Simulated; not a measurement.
**Question.** Each is relaxed and computed with r²SCAN (plane waves, PAW). Which is the only metal?
A) KRb2RhF6, Fm-3m (K on 4b, Rb on 8c, Rh on 4a, F on 24e)
B) SiC, P6_422 (Si on 3c, C on 3d)
C) Si3Rh5, Pbam (Pearson symbol oP16)
D) SiO2, P4_12_12 (Si on 4a, O on 8b)

**Answer.** C, Si3Rh5, Pbam (Pearson symbol oP16). Si3Rh5: metal; SiC: gap 1.18 eV (indirect); KRb2RhF6: gap 2.82 eV (direct); SiO2: gap 6.35 eV (direct). Typed or built starts, not in the databases checked: SiC, P6_422 (Si on 3c, C on 3d). Not the usual ambient phase: SiO2, P4_12_12 (α-cristobalite; the usual one is quartz); SiC, P6_422 (Si on 3c, C on 3d). Standing as an ambient phase not checked: Si3Rh5, Pbam (Pearson symbol oP16); KRb2RhF6, Fm-3m (K on 4b, Rb on 8c, Rh on 4a, F on 24e). All cells were relaxed under the symmetry of their starts (and spin orders); stability against distortions was not tested throughout. Rows with no word on spin ran without spin polarisation. Scalar-relativistic: spin–orbit coupling is off unless named, which matters more the heavier the elements.

Potentials: the later of the program's two PAW sets.
